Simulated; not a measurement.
Data:

Pd:
```
Pd
1.0
    0.00000     1.95740     1.95740
    1.95740     0.00000     1.95740
    1.95740     1.95740     0.00000
Pd
1
Cartesian
  0.00000   0.00000   0.00000
```
The run started spin-polarised.

This is the r²SCAN-relaxed structure.

**Question.** All from DFT-r²SCAN with PAW potentials, unless another level is named. Predict the polycrystalline Young's modulus (Hill average).

**Answer.** 150 GPa.

**Question.** Predict the elastic constants (relaxed ions, GPa).

**Answer.** C11 = 224, C12 = 160, C44 = 79.6.

Space group Fm-3m (fcc (Cu type)). Symmetry was held in the r²SCAN relaxation. Magnetic state: the static r²SCAN run (Gaussian smearing) ended ferromagnetic, the only order run, not a proven ground state; real Pd is paramagnetic. The cell computed holds one magnetic atom, so no antiferromagnetic order was within reach. Other orbital occupations within this spin state were not tried. As this level gives no gap, shear constants depend on the k-mesh and smearing (Fermi–Dirac, 0.1 eV here).

Potentials: the earlier of the program's two PAW sets. The files were generated under PBE; for other functionals the program regenerates the frozen cores, and for LDA and PBEsol the local potential too.
